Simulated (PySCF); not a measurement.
# BrGe⁺ cation (charge +1, singlet; SMILES without the charge: [Ge][Br]): properties at several levels of theory

```
quantity                         value                     level  conditions
--------------------------  ----------  ------------------------  ----------
highest occupied level       -17.78 eV      HF/def2-TZVPD, PySCF         [1]
highest occupied level       -16.38 eV  M06-2X/def2-TZVPD, PySCF         [1]
highest occupied level       -15.37 eV    PBE0/def2-TZVPD, PySCF         [1]
highest occupied level       -17.60 eV   ωB97X/def2-TZVPD, PySCF         [1]
mean static polarisability  41.0 bohr³      HF/def2-TZVPD, PySCF         [1]
mean static polarisability  41.7 bohr³  M06-2X/def2-TZVPD, PySCF         [1]
mean static polarisability  41.4 bohr³    PBE0/def2-TZVPD, PySCF         [1]
mean static polarisability  41.1 bohr³   ωB97X/def2-TZVPD, PySCF         [1]
orbital gap                   11.54 eV      HF/def2-TZVPD, PySCF         [1]
orbital gap                    8.00 eV  M06-2X/def2-TZVPD, PySCF         [1]
orbital gap                    5.99 eV    PBE0/def2-TZVPD, PySCF         [1]
orbital gap                   10.27 eV   ωB97X/def2-TZVPD, PySCF         [1]
```

[1] gas phase, geometry B3LYP-D3(BJ)/def2-TZVP.

Each value carries the errors of the level beside it; levels differ from row to row.
